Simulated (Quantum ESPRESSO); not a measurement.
**Kohn-Sham bands of Ti (P6/mmm, model phase)**

```
Ti
1.0
    4.56737     0.00000     0.00000
   -2.28368     3.95546     0.00000
    0.00000     0.00000     2.82624
Ti
3
Direct
  0.00000   0.00000   0.00000
  0.33333   0.66667   0.50000
  0.66667   0.33333   0.50000
```

Structure: Materials Project mp-72, symmetrised, not relaxed again. This isn't the element's usual structure (hcp); take it as a model of another phase. Computed values, not measurements, from PBE: Quantum ESPRESSO (norm-conserving PseudoDojo potentials, cutoff 68 Ry, no spin polarisation, no spin-orbit coupling) on a Γ-centred 6×6×10 mesh, then Wannier90. Density: 12×12×14 mesh, cold smearing 0.01 Ry.

Problem. List the Kohn-Sham levels between −8 and 3.0 eV relative to the Fermi level at the high-symmetry points, as a band run of pw.x on that density gives them (levels within 2 meV counted together).

Solution. 
| point | k (reciprocal lattice) | levels (eV) |
|---|---|---|
| Γ | 0.000 0.000 0.000 | -6.10, -1.96, -0.71 (×2), -0.62 (×2), -0.02, 0.69, 1.31 (×2), 1.83 (×2), 1.93 (×2) |
| M | 0.500 0.000 0.000 | -3.69, -3.56, -2.63, -0.41, -0.39, -0.35, 0.06, 0.55, 1.04, 1.11, 1.93, 2.05, 2.68 |
| K | 0.333 0.333 0.000 | -3.43, -3.14 (×2), -0.29 (×2), -0.09, 0.11, 0.38 (×2), 1.55 (×2), 1.62, 2.86 (×2) |
| A | 0.000 0.000 0.500 | -2.21, -2.10 (×2), -1.74, -1.63 (×2), 1.07 (×2), 1.27 (×2), 2.98 (×2) |
| L | 0.500 0.000 0.500 | -2.49, -2.11, -1.70, -1.17, -0.69, -0.64, 0.36, 0.82, 0.94, 1.06, 2.25, 2.92 |
| H | 0.333 0.333 0.500 | -2.65, -1.43 (×2), -1.12 (×2), -0.96, 0.67 (×2), 0.79 (×2), 2.15, 2.79 |
